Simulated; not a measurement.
AlP:
```
AlP
1.0
    0.00000     2.73931     2.73931
    2.73931     0.00000     2.73931
    2.73931     2.73931     0.00000
P Al
1 1
Direct
  0.75000   0.75000   0.75000
  0.00000   0.00000   0.00000
```

x, y and z are the axes in which the lattice vectors are written.

Give the high-frequency dielectric tensor and the Born effective charge tensors of the independent atoms from DFPT, plane-wave PAW r²SCAN.


ε∞:
```
7.32  0.00  0.00
0.00  7.32  0.00
0.00  0.00  7.32
```
Z* of atom 1 (P), rows: field, columns: displacement, in e:
```
-2.25   0.00   0.00
 0.00  -2.25   0.00
 0.00   0.00  -2.25
```
Z* of atom 2 (Al), rows: field, columns: displacement, in e:
```
2.25  0.00  0.00
0.00  2.25  0.00
0.00  0.00  2.25
```

Static charges for comparison (Bader): P1 -2.19, Al2 +2.19 e. Born charges measure polarisation by displacement and can exceed these by far.

Space group F-43m (zinc blende). Symmetry was held in the r²SCAN relaxation.

Potentials: the later of the program's two PAW sets.
